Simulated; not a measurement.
An input:

Input:
```yaml
crystal:
  lattice:
    - [0.0, 2.5432132256, 2.5432132256]
    - [2.5432132256, 0.0, 2.5432132256]
    - [2.5432132256, 2.5432132256, 0.0]
  atoms:
    - { symbol: C, position: [0.0, 0.0, 0.0] }
    - { symbol: Y, position: [0.5, 0.5, 0.5] }
kpoints:
  mp_grid: { grid: [14, 14, 14] }
basis: { xc_grid: 2 }
hamiltonian:
  xc: pbe
  pseudopotentials: { paw: { folder: ./paw }, kind: paw }
scf:
  occupations: { method: gaussian, width: 0.05 }
relax:
  f_tol: 0.01
  max_steps: 60
  cell: { stress_tol: 0.015 }
output: { eigenvalues: true }
```

Problem. How many symmetry operations and irreducible k-points will the run report?

Solution. 48 operations, 104 of 2744 k-points.

Problem. With a cutoff of 420 eV, how many plane waves at Γ?

Solution. 645.

It took about 21 core-seconds (a rough figure) on shared server cores.

Space group Fm-3m (rock salt). The start of the workflow was typed in or built on a structure type; the Crystallography Open Database copy checked does not list it. Its standing as an ambient phase is unchecked. The cell was relaxed with PBE under the symmetry of its start; its stability against distortions is not shown here. The run is not spin-polarised.

Potentials: the earlier of the program's two PAW sets.

The program is a plane-wave DFT code.
